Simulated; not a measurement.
MgGa2O4:
```xyz
14
Lattice="0.0000 4.1698 4.1698 4.1698 0.0000 4.1698 4.1698 4.1698 0.0000" Properties=species:S:1:pos:R:3 pbc="T T T"
Ga     5.2123     5.2123     5.2123
Ga     5.2123     3.1274     3.1274
Ga     3.1274     5.2123     3.1274
Ga     3.1274     3.1274     5.2123
Mg     2.0849     2.0849     2.0849
Mg     0.0000     0.0000     0.0000
O      7.2030     7.2030     7.2030
O      7.2030     5.3064     5.3064
O      5.3064     7.2030     5.3064
O      5.3064     5.3064     7.2030
O      3.2215     3.2215     3.2215
O      3.2215     5.1181     5.1181
O      5.1181     3.2215     5.1181
O      5.1181     5.1181     3.2215
```

x, y and z are the axes in which the lattice vectors are written.

Problem. Give the high-frequency dielectric tensor and the Born effective charge tensors of the independent atoms from DFPT, plane-wave PAW r²SCAN.

Solution. 
ε∞:
```
3.43  0.00  0.00
0.00  3.43  0.00
0.00  0.00  3.43
```
Z* of atom 1 (Ga), rows: field, columns: displacement, in e:
```
2.98  0.42  0.42
0.42  2.98  0.42
0.42  0.42  2.98
```
Z* of atom 5 (Mg), rows: field, columns: displacement, in e:
```
2.12  0.00  0.00
0.00  2.12  0.00
0.00  0.00  2.12
```
Z* of atom 7 (O), rows: field, columns: displacement, in e:
```
-2.02   0.02   0.02
 0.02  -2.02   0.02
 0.02   0.02  -2.02
```

Static charges for comparison (Bader): Ga1 +1.99, Mg5 +1.75, O7 -1.43 e. Born charges measure polarisation by displacement and can exceed these by far.

Space group Fd-3m (spinel). Symmetry was held in the r²SCAN relaxation. Scalar-relativistic: spin–orbit coupling is off unless named, which matters more the heavier the elements.

Potentials: the later of the program's two PAW sets.
